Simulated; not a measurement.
**The P–W system**

Method: DFT PBE, scalar-relativistic, plane waves, PAW. Settings: cutoff 420 eV, Γ-centred meshes spaced at most about 0.3 Å⁻¹, and about 0.25 Å⁻¹ or finer for metals (2π included), Gaussian smearing. No spin polarisation.

Formation energies are uncorrected and refer to the elements' standard structures at the same level. The references include black phosphorus.

Temperature and zero-point effects are left out. Spin–orbit coupling, which can matter for W, is left out. The reference form of P is held partly by dispersion forces, which this level lacks.

Database cells and invented structures were relaxed alike (other known phases may be missing); the table has the lowest at each composition. Materials Project cells can be hypothetical. The lowest database cell of P (-0.001) lies slightly below the reference, and the hull starts from that value.

```
phase    lowest structure                reached from  V (Å³/atom)  ΔE_f (eV/atom)  above hull (eV/atom)  gap on mesh (eV)
  P3W    P6/mmm (No. 191)          Li3N type (P6/mmm)         19.7           0.360                 0.665              0.00
  P2W     Cmc2_1 (No. 36)  a cell as deposited in COD         14.9          -0.406                 0.000              0.00
   PW       Pnma (No. 62)  a cell as deposited in COD         14.7          -0.390                 0.000              0.00
 P3W4     Pm-3m (No. 221)           W3N4 type (Pm-3m)         16.1           0.623                 0.957              0.00
  PW2  P4_2/mnm (No. 136)      rutile type (P4_2/mnm)         17.1           0.778                 1.038              0.00
  PW3     I-42m (No. 121)    a Materials Project cell         14.8          -0.132                 0.063              0.00
```

On the hull of the phases computed: P2W, PW. The deepest is P2W at -0.406 eV/atom.

PW3 in this cell would release 63 meV/atom by parting into 50.0 % W + 50.0 % PW (shares of atoms). P3W in this cell would release 0.66 eV/atom by parting into 25.0 % P + 75.0 % P2W (shares of atoms). P3W4 in this cell would release 0.96 eV/atom by parting into 14.3 % W + 85.7 % PW (shares of atoms). Some types were kept out of the candidates beforehand, so the set may lack a known form.
